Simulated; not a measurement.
According to the unnamed program at the PBE level (PAW), ZrGe in the orthorhombic phase (Pnma; Zr on 4c, Ge on 4c) relaxes to a = 7.104 Å, b = 3.946 Å, c = 5.421 Å. Its formation energy from the elements is -0.82 eV/atom, with no fitted shifts.

Electronic character: metallic (no gap).

An equation-of-state fit gives a bulk modulus of 123 GPa.

A made-up cell: these elements were put on the sites of a structure type; the Crystallography Open Database copy checked does not list it. Its standing as an ambient phase is unchecked. The PBE relaxation kept the symmetry of its start; its stability against distortions is not shown here. The run is not spin-polarised. The volume moved by -28 % from the start of the relaxation. The references are the lowest solids computed at this level, not always the standard phases. Scalar-relativistic: spin–orbit coupling is off unless named, which matters more the heavier the elements.

Potentials: the later of the program's two PAW sets.
